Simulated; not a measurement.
In DFT-PBEsol with PAW potentials, C in the cubic phase (Fd-3m; C on 32e) relaxes to a = 7.490 Å.

It is gapped at this level: 2.25 eV (direct). The valence maximum lies at Γ and the conduction minimum at Γ. HSE06 on the same cell gives 3.20 eV.

An equation-of-state fit gives a bulk modulus of 163 GPa. The relaxed-ion elastic constants in GPa are C11 = 198, C12 = 146, C44 = 69.5. The elastic constants imply a Debye temperature near 790 K. Perturbation theory gives ε∞ = 4.34.

The start of the workflow was typed in or built on a structure type. Its sites differ from those of the usual phase in this space group: another stacking or structure type. The cell was relaxed with PBEsol under the symmetry of its start; its stability against distortions is not shown here.

Potentials: the earlier of the program's two PAW sets. The files were generated under PBE; for other functionals the program regenerates the frozen cores, and for LDA and PBEsol the local potential too.
